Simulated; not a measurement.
# How far is this MoPt2 from the hull?

The calculation used DFT PBE, scalar-relativistic, plane waves, PAW. Settings: cutoff 420 eV, Γ-centred meshes spaced at most about 0.3 Å⁻¹, and about 0.25 Å⁻¹ or finer for metals (2π included), Gaussian smearing. No spin polarisation.

Formation energies are uncorrected and refer to the elements' standard structures at the same level.

Temperature and zero-point effects are left out. These runs have no spin–orbit coupling, which can matter for Pt.

The competitors are the elements and 4 reference phases of this chemical system (from databases or known types: Mo3Pt, MoPt, MoPt2, MoPt3), relaxed at the same level; other known phases may be missing.

The candidate was reached from: LaCu2 type (P6/mmm).

```cif
data_structure
_symmetry_space_group_name_H-M 'P 1'
_symmetry_Int_Tables_number 1
_cell_length_a 4.4837
_cell_length_b 4.4837
_cell_length_c 2.6931
_cell_angle_alpha 90.000
_cell_angle_beta 90.000
_cell_angle_gamma 120.000
_cell_volume 46.89
loop_
_atom_site_label
_atom_site_type_symbol
_atom_site_fract_x
_atom_site_fract_y
_atom_site_fract_z
_atom_site_occupancy
Mo1 Mo 0.00000 0.00000 0.00000 1
Pt1 Pt 0.33333 0.66667 0.50000 1
Pt2 Pt 0.66667 0.33333 0.50000 1
```

**Question.** Where does it stand against these competitors?

**Answer.** Not the lowest form: another structure of the same formula lies lower. Its formation energy is -0.195 eV/atom. The lowest competing phase at this composition is this:

| phase | space group | source | share of atoms | ΔE_f (eV/atom) |
| --- | --- | --- | --- | --- |
| MoPt2 | Immm (No. 71) | COD | 1.0000 | -0.371 |

The candidate lies 176 meV/atom above this phase. The candidate matches no cell in the subsets of the Crystallography Open Database and the Materials Project at hand. It is metastable at best. Whether it is a true minimum wasn't tested by phonons.
